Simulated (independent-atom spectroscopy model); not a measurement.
X-ray reflectivity of Ni / SrTiO₃

Model calculation of the specular X-ray reflectivity by Parratt recursion with Névot-Croce roughness and Henke factors; no beam divergence or background; θ is the grazing angle of incidence, not 2θ. Photon energy 8047.8 eV; layers from the top.

```csv
layer,density (g/cm³),thickness (nm),roughness of its top (nm)
Ni,7.62,5.73,0.96
SrTiO₃,5.12,substrate,0.26
```

(θ (°), log₁₀ R): (0.100, -0.01), (0.150, -0.01), (0.200, -0.01), (0.250, -0.02), (0.300, -0.06), (0.350, -0.44), (0.400, -0.74), (0.450, -1.01), (0.500, -1.27), (0.550, -1.55), (0.600, -1.84), (0.650, -2.15), (0.700, -2.50), (0.750, -2.91), (0.800, -3.36), (0.850, -3.73), (0.900, -3.77), (0.950, -3.65), (1.000, -3.56), (1.050, -3.54), (1.100, -3.57), (1.150, -3.64), (1.200, -3.74), (1.250, -3.89), (1.300, -4.07), (1.350, -4.29), (1.400, -4.56), (1.450, -4.87), (1.500, -5.20), (1.550, -5.42), (1.600, -5.41), (1.650, -5.30), (1.700, -5.21), (1.750, -5.16), (1.800, -5.15), (1.850, -5.17), (1.900, -5.22), (1.950, -5.29), (2.000, -5.37), (2.050, -5.45), (2.100, -5.54), (2.150, -5.63), (2.200, -5.70), (2.250, -5.76), (2.300, -5.82), (2.350, -5.86), (2.400, -5.91), (2.450, -5.95), (2.500, -5.99), (2.550, -6.04)

The reflectivity stays below one half from 0.35° on. Away from its ends the grid shows 2 minima deeper than 0.02 in log₁₀ R, and log₁₀ R is -6.0 at 2.55°.
